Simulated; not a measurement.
A distorted cell of AlP (zinc blende):

```yaml
crystal:
  lattice:
    - [0.00000, 2.69745, 2.69745]
    - [2.69745, 0.00000, 2.69745]
    - [2.69745, 2.69745, 0.00000]
  atoms:
    - { symbol: P, position: [0.25000, 0.25000, 0.25000] }
    - { symbol: Al, position: [0.00000, 0.00000, 0.00000] }
```

These are r2SCAN (plane waves to 500 eV, PAW, scalar-relativistic) values and carry that method's errors. k mesh 10×10×10 (Γ-centred), Fermi-Dirac smearing 0.05 eV. E stands for the smeared free energy. Compression counts positive. AlP was relaxed with its symmetry unable to fall. The PAW data are the program's earlier set.

**Question.** Give the stress tensor in GPa and the pressure.

**Answer.** 
```
   4.57     0.00     0.00
   0.00     4.57     0.00
   0.00     0.00     4.57
```
The pressure, a third of the trace, is 4.57 GPa.

**Question.** It is the relaxed cell scaled evenly to V/V₀ = 0.955, atoms relaxed where free. What is its energy relative to the relaxed cell?

**Answer.** 12.7 meV/atom.

(A scan under strain: stresses follow from slopes of the energy per volume, elastic moduli from its curvatures.)
